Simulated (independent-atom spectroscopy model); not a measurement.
Simulated survey. Each area is atoms × Dirac-Hartree-Slater cross section × dipole angular factor (unpolarised light) × TPP-2M mean free path, with flat transmission and tabulated elemental binding energies, so there are no chemical shifts. The TPP-2M gap parameter is set to 0, which shortens the paths if the solid is an insulator. Listed are full shells bound by more than 14 eV, with kinetic energy above 150 eV and area above 1 % of the strongest (a doublet is listed only if both partners pass the cuts on binding and kinetic energy, and then whole if its stronger partner passes 1 %); Auger lines and the 2s levels of N, O and F are left out, and shallow levels are bands in real solids. Conditions: photon energy 1486.7 eV, 60° between source and analyser; density 7.91 g/cm³.

Question: Which composition gives this spectrum?

```
binding energy (eV)  relative intensity
               16.9                13.3
               17.7                 9.3
               22.3                 2.3
               73.5                24.2
              115.1                23.6
              122.9                 7.3
              217.6                 9.6
              236.3                 4.6
              304.5                 3.8
              443.9               100.0
              451.4                68.8
              665.3                59.0
              703.2                28.0
              827.2                18.5
              928.8                51.9
              948.3                34.8
```

In this model the signal per atom, relative to the largest, is 0.642 for the peak at 443.9, 1.00 for the peak at 928.8.

A. Pr₂In
B. PrIn
C. Pr₃In₅
D. PrIn₃

Answer: D. Assignments: 16.9 In 4d5/2, 17.7 In 4d3/2, 22.3 Pr 5p, 73.5 In 4p, 115.1 Pr 4d, 122.9 In 4s, 217.6 Pr 4p3/2, 236.3 Pr 4p1/2, 304.5 Pr 4s, 443.9 In 3d5/2, 451.4 In 3d3/2, 665.3 In 3p3/2, 703.2 In 3p1/2, 827.2 In 3s, 928.8 Pr 3d5/2, 948.3 Pr 3d3/2. Intensity over signal per atom gives In 100.0/0.642 ≈ 160, Pr 51.9/1.00 ≈ 52, in the ratio 3 : 1.
